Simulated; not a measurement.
# Stress against strain in Pb

```yaml
crystal:
  lattice:
    - [3.48000, 0.00000, 0.00000]
    - [-1.74000, 3.01377, 0.00000]
    - [0.00000, 0.00000, 5.59000]
  atoms:
    - { symbol: Pb, position: [0.33333, 0.66667, 0.25000] }
    - { symbol: Pb, position: [0.66667, 0.33333, 0.75000] }
```

Atoms are numbered in the order listed.

The cell is COD entry 1537623, as deposited and not checked against the literature; nothing was relaxed.

Spin–orbit coupling is left out, though it moves levels of the heavy atoms by tenths of an eV or more.

Theory: DFT, PBEsol, all-electron LAPW, scalar-relativistic.

Numerical set-up: a Γ-centred 14×14×8 k mesh, Fermi–Dirac smearing of 0.08 eV, basis error target 0.5 meV/atom, no spin polarisation.

The strain is applied along the Cartesian axes of the cell as listed (the other components stay zero). Fractional coordinates are held (clamped ions).

σ is the change of stress from the unstrained cell, whose pressure is 1.00 GPa (positive in compression); in σ tension is positive, so slopes are stress–strain coefficients at that pressure. In a metal the k mesh adds noise.

Only quantities that a quadratic follows smoothly over the whole series are listed; rougher ones are left out.

| εxx = εyy | σzz (GPa) | σxx (GPa) |
| --- | --- | --- |
| -0.0200 | -1.71 | -2.45 |
| 0.0000 | 0.00 | 0.00 |
| 0.0100 | 0.77 | 1.01 |
| 0.0200 | 1.48 | 1.90 |

Problem. Fit the series and read off the stiffness at zero strain.

Solution. Least-squares fits y = p0 + p1 x + p2 x² to the rows give σzz (GPa): p1 = 79.8, p2 = -290; σxx (GPa): p1 = 109, p2 = -680. So C13 + C23 = 80 GPa and C11 + C12 = 109 GPa, for these axes.

Problem. One run, at εxx = εyy = -0.0100, is withheld. Predict its row.

Solution. The fits give -0.83, -1.16; the run gave -0.83, -1.14.

Cost: 5 timed runs behind this (inputs of 2 atoms) took 52 to 72 s of wall time each (median 55 s), on one thread of Arm Neoverse V1. Launch command: `dft run input.yaml --threads 1 --pin off --max-ram 3072MiB --backend cpu --events-out ev --progress --plain --runs-dir out`. The hosts were shared with other jobs. The program was a development build.
